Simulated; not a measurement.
SrFeO3 (cubic perovskite), relaxed with r²SCAN (plane waves, PAW): a = 3.8302 Å, b = 3.8302 Å, c = 3.8302 Å, α = 90.00°, β = 90.00°, γ = 90.00°.

spin order and moments (μB): ferromagnetic; net 0.79 per atom; largest site about 3.3

Task: The same phase is relaxed and computed with HSE06 in the same code. What are the cell and these values now?

Result: a = 3.834 Å, b = 3.834 Å, c = 3.834 Å, α = 90.00°, β = 90.00°, γ = 90.00°.

- spin order and moments (μB) = ferromagnetic; net 0.80 per atom; largest site about 3.6

Spin orders computed, not proven ground states: SrFeO3, cubic perovskite with r²SCAN ferromagnetic; SrFeO3, cubic perovskite with HSE06 ferromagnetic. Standing as an ambient phase not checked: SrFeO3, cubic perovskite. All cells were relaxed under the symmetry of their starts (and spin orders); stability against distortions was not tested throughout. No Hubbard U is applied. Spin–orbit coupling is left out wherever it is not named.

Potentials: the later of the program's two PAW sets.

The program is a plane-wave DFT code.
